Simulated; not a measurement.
NiTe$_{2}$:
```yaml
crystal:
  lattice:
    - [3.88512, 0.00000, 0.00000]
    - [-1.94256, 3.36462, 0.00000]
    - [0.00000, 0.00000, 5.35484]
  atoms:
    - { symbol: Ni, position: [0.00000, 0.00000, 0.00000] }
    - { symbol: Te, position: [0.33333, 0.66667, 0.24479] }
    - { symbol: Te, position: [0.66667, 0.33333, 0.75521] }
```

Relaxed with PBE. Special points in fractions of this cell's reciprocal vectors: Γ (0.000, 0.000, 0.000); M (0.500, 0.000, 0.000); K (0.333, 0.333, 0.000); A (0.000, 0.000, 0.500); L (0.500, 0.000, 0.500); H (0.333, 0.333, 0.500).

Question: List the band energies nearest the Fermi level at these points for PBE in a plane-wave PAW code.

Answer: In eV from the Fermi level; about four levels below and three above (degenerate sets whole), none deeper than 8.9 eV; points with the same levels are listed once.

```
k                          below                above
-  -----------------------------  -------------------
Γ  -3.58 -3.58 -2.12 -2.12 -1.65  0.22 0.22 0.94 0.94
M        -2.85 -1.97 -1.93 -1.76       0.02 1.90 3.23
K        -1.45 -1.45 -0.38 -0.38  3.19 7.39 8.13 8.13
A        -1.74 -0.84 -0.25 -0.25       1.57 1.57 4.56
L        -1.98 -1.98 -1.90 -0.49       0.49 1.04 4.23
H  -2.49 -2.49 -1.98 -1.71 -1.71  1.95 1.95 6.70 6.70
```

Space group P-3m1 (CdI2 type). The first step of the workflow began from a Materials Project structure, measured or hypothetical; the Crystallography Open Database files this formula in space group No. 164, but the cells were not matched. Its standing as an ambient phase is unchecked. Symmetry was held in the PBE relaxation; its stability against distortions is not shown here. No spin polarisation was allowed. A crystal of weakly bound layers computed without a dispersion correction: the cell and the soft elastic constants depend strongly on that. Spin–orbit coupling is left out wherever it is not named.

Potentials: the later of the program's two PAW sets.
